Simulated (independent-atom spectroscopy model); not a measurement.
# CeGa₆Pd: microprobe k-ratios

Material: CeGa₆Pd, density 7.48 g/cm³ (from a DFT-relaxed cell). k-ratios are calculated against notional pure-element standards by Monte Carlo with 8000 tracks; absorption is included, secondary fluorescence is not, and H to Be give no line.

Input settings:

```yaml
task: "epma"
elements: ["Ce", "Ga", "Pd"]
counts: [1, 6, 1]
density: 7.48   # g/cm^3
beam_energy: 20.0   # keV
take_off_angle: 52.5   # deg
```

Beam 20 keV at normal incidence, take-off angle 52.5°.

```csv
line,mass share (%),k-ratio,k / mass fraction,escaping fraction,mean depth (nm)
Ce Lα,21.1,0.192,0.91,0.90,330
Ga Kα,62.9,0.645,1.03,0.97,270
Pd Lα,16.0,0.138,0.86,0.73,360
```

Run: 0.88 s of CPU time on 1 thread of Intel(R) Xeon(R) Processor @ 2.60GHz (shared host), peak memory 0.87 GiB. The time includes the standards where they had not yet been cached.
